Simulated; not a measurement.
Relaxed-ion elastic tensor of MgSe (zinc blende, F-43m) in GPa (Voigt order), plane-wave PAW r²SCAN; density 3.26 g/cm³, 26.29 Å³ per atom.

```
62.9  43.0  43.0   0.0   0.0   0.0
43.0  62.9  43.0   0.0   0.0   0.0
43.0  43.0  62.9   0.0   0.0   0.0
 0.0   0.0   0.0  26.1   0.0   0.0
 0.0   0.0   0.0   0.0  26.1   0.0
 0.0   0.0   0.0   0.0   0.0  26.1
```

Q: Is the crystal mechanically stable?

A: Yes: the smallest eigenvalue of C is 19.9 GPa.

Q: Work out the Voigt, Reuss and Hill averages.

A: K_V = 49.6, K_R = 49.6, K_H = 49.6; G_V = 19.6, G_R = 15.8, G_H = 17.7 GPa.

Q: Give Young's modulus, Poisson's ratio, Pugh's ratio and the universal anisotropy index.

A: E = 9KG/(3K + G) = 47.5 GPa; ν = 0.34; K/G = 2.80 (ductile by the Pugh limit of 1.75); A_U = 5G_V/G_R + K_V/K_R − 6 = 1.21.

Q: Estimate the sound speeds and the Debye temperature.

A: v_l = √((K + 4G/3)/ρ) = 4740 m/s, v_t = √(G/ρ) = 2330 m/s, mean 2620 m/s; Θ = (h/k)(3n/4πV)^(1/3) v_m = 262 K.

Q: Give the Zener ratio and Young's modulus along [100], [110] and [111].

A: A = 2C44/(C11 − C12) = 2.62; 1/E = S11 − 2(S11 − S12 − S44/2)Γ with Γ = 0, 1/4, 1/3 gives 28.0, 49.5, 66.6 GPa.

A made-up cell: these elements were put on the sites of a structure type; the Crystallography Open Database copy checked does not list it. COD files the formula under space group No. 225, so this cell is another polymorph or a model. Whether it is the stable phase at ambient conditions was not checked. Symmetry was held in the r²SCAN relaxation; phonons on a q-mesh show no instability.

Potentials: the later of the program's two PAW sets.
